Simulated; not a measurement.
## CuAu-type RaNi

Level of theory: DFT, r²SCAN, scalar-relativistic, collinear spin; plane waves to 600 eV with PAW datasets, 8×8×4 k-mesh, Gaussian smearing of 0.05 eV; PAW files: the program's generated set soft_2.

```
CELL_PARAMETERS angstrom
3.92417 0.00000 0.00000
0.00000 3.92417 0.00000
0.00000 0.00000 7.99345
ATOMIC_POSITIONS crystal
Ra 0.00000 0.00000 0.00000
Ni 0.50000 0.50000 0.25000
Ra 0.00000 0.00000 0.50000
Ni 0.50000 0.50000 0.75000
```

The cell came from substitution into a structure type; no database entry of this phase was matched, which doesn't show that none exists.

Magnetic state: antiferromagnetic, site spin moments Ni 0.54, -0.54 μB.

The pressure at this geometry is -1.1 GPa.

Problem. Which orbitals carry the states at the Fermi level, and how many states are there?

Solution. Within 0.1 eV of it: Ni 3d 77 %, Ra 7s 15 % (shares among the projected shells, which hold 79 % of the states there; no valence p shell of Ni is among them; no valence p shell of Ra is among them). The density of states at the Fermi level is about 1.7 states/eV per cell, averaged over 0.3 eV.

Density of states (tetrahedra, averaged over 0.5 eV; states/eV per cell of 4 atoms; energy in eV from the Fermi level):

| E (eV) | DOS |
| --- | --- |
| -4.60 | 0.0 |
| -4.10 | 0.2 |
| -3.60 | 0.4 |
| -3.10 | 0.6 |
| -2.60 | 2.6 |
| -2.10 | 5.2 |
| -1.60 | 12.2 |
| -1.10 | 18.0 |
| -0.60 | 7.5 |
| -0.10 | 2.0 |
| 0.40 | 2.6 |
| 0.90 | 3.9 |
| 1.40 | 2.3 |
| 1.90 | 3.3 |
| 2.40 | 3.7 |
| 2.90 | 3.1 |
| 3.40 | 5.1 |
| 3.90 | 3.2 |

Scalar-relativistic only: spin–orbit splittings of the heavy atoms' levels are missing. The run wasn't fully tested for a lower electronic state. Site moments are of spin, integrated over atomic spheres.

The run behind this (4 atoms in its input, 3 SCF iterations) took 3.5 min (wall time) on 2 threads (processor not recorded). The program was a development build.
